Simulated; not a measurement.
### Question
Name crystals whose computed values (the unnamed program at the PBEsol level (PAW)) fall in these windows: B₀ by P(V) fit (GPa) 170 to 210; gap (eV) 1.7 to 2.3; ε0 25 to 31.

### Answer


| crystal | B₀ by P(V) fit (GPa) | gap (eV) | ε0 |
|---|---|---|---|
| CeO2, fluorite | 192 | 1.98 | 28.6 |
Others may fit too.

The 4f shell is in the valence and formally empty in CeO2, a closed-shell insulator. The cell was relaxed under the symmetry of its start. Rows with no word on spin ran without spin polarisation. No Hubbard U is applied. Scalar-relativistic: spin–orbit coupling is off unless named, which matters more the heavier the elements.

Potentials: the later of the program's two PAW sets.
